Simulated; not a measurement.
# How much do the gradients of Sr₂RuN₃ depend on the method?

Cell: a Materials Project structure (computed, not necessarily an observed phase), atoms as given.

Space group C2/c (No. 15); a = 5.5584, b = 11.2630, c = 12.5463 Å, β = 94.26°.

| site | Wyckoff | site symmetry | x | y | z |
| --- | --- | --- | --- | --- | --- |
| Sr1 | 8f | 1 | 0.2211 | 0.7980 | 0.8568 |
| Sr5 | 8f | 1 | 0.7630 | 0.1072 | 0.5742 |
| Ru | 8f | 1 | 0.2732 | 0.9965 | 0.6687 |
| N13 | 4e | 2 | 0.5000 | 0.1073 | 0.7500 |
| N15 | 8f | 1 | 0.3020 | 0.8360 | 0.6315 |
| N19 | 8f | 1 | 0.2494 | 0.9056 | 0.0442 |
| N23 | 4e | 2 | 0.5000 | 0.4986 | 0.7500 |

One atom of each set is listed; the run and its k-mesh use a cell of 24 atoms with edges of 6.28, 6.28, 12.55 Å.

First run. The numbers come from a DFT calculation (PBE, plane waves and PAW, scalar-relativistic, collinear spin, 420 eV cutoff, Γ-centred 7×7×3 k-points, Fermi–Dirac smearing 0.05 eV). Start moments as typed (μB): 2 on each Ru, none on the rest.

| site | V_zz (10²¹ V/m²) | η | m (μB) |
| --- | --- | --- | --- |
| Sr1 | -1.78 | 0.69 | 0.00 |
| Sr5 | -3.78 | 0.54 | 0.00 |
| Ru | 7.23 | 0.79 | 0.00 |
| N13 | -2.65 | 0.04 | 0.00 |
| N15 | -2.35 | 0.53 | 0.00 |
| N19 | -2.37 | 0.74 | 0.00 |
| N23 | 1.96 | 0.73 | 0.00 |

Second run. The same atoms and settings, except that the functional is r2SCAN and the cutoff is 500 eV.

Question: Given the first result, estimate the second.

Answer: 

```
site   V_zz     η  change of V_zz  m (μB)
 Sr1  -1.74  0.71           +0.04    0.00
 Sr5  -4.15  0.64           -0.37    0.00
  Ru   8.08  0.78           +0.85    0.13
 N13  -3.08  0.04           -0.43    0.03
 N15  -2.56  0.73           -0.21    0.01
 N19  -2.78  0.76           -0.41    0.06
 N23   2.18  0.59           +0.22    0.01
```

The largest change of V_zz is on Ru, from 7.23 to 8.08. In per cent, |V_zz| changes by +10 on Sr, +12 on Ru, +9 to +17 on N (all sites that start above 2). Where |V_zz| stays above 0.1, η moves most on N15, from 0.53 to 0.73. The absolute magnetisation of the cell goes from 0.0 to 1.4 μB.

The run finds no gap above 0.1 eV (a metal, or nearly one), so the gradients can move by 10 % or more with the k-mesh. Without spin–orbit coupling (the program notes it for Ru and Sr) the gradients can shift by some per cent, and by up to a factor of two, as the program warns. With these PAW files V_zz is typically within 2 to 3 % of all-electron values, but misses above 10 % occur on Ru.
For the first run: The largest force is 0.4 eV/Å, so the atoms aren't at the calculated equilibrium and relaxing them would move these values. Semilocal functionals make gaps too small and can close them, so the real compound need not be a metal. The start moments die out, and the run ends without spin.
For the second run: At this cell the principal stresses reach 5 GPa in size with r2SCAN, which can matter for small gradients. The largest force is 0.7 eV/Å, so the atoms aren't at the calculated equilibrium and relaxing them would move these values. The program didn't check the stability of this electronic state in full, so a lower one may lie near. Semilocal functionals can leave a metal where correlation in the d or f shell opens a gap in the real compound, and that would change the values at and beside Ru. The run lost most of its start moments on Ru; a state with other moments may lie lower. The magnetic order is the one that the run reached from its start moments, not necessarily the measured one (the real compound may not order at all).

Of two timed runs behind this (inputs of 24 atoms), the shorter took 8.8 min of wall time and the longer 23 min, on 2 threads of Arm Neoverse V1. Launch command: `dft run input.yaml --threads 2 --pin off --max-ram 5120MiB --backend cpu --events-out ev --progress --plain --runs-dir out`. The hosts were shared, and the program was a development build.
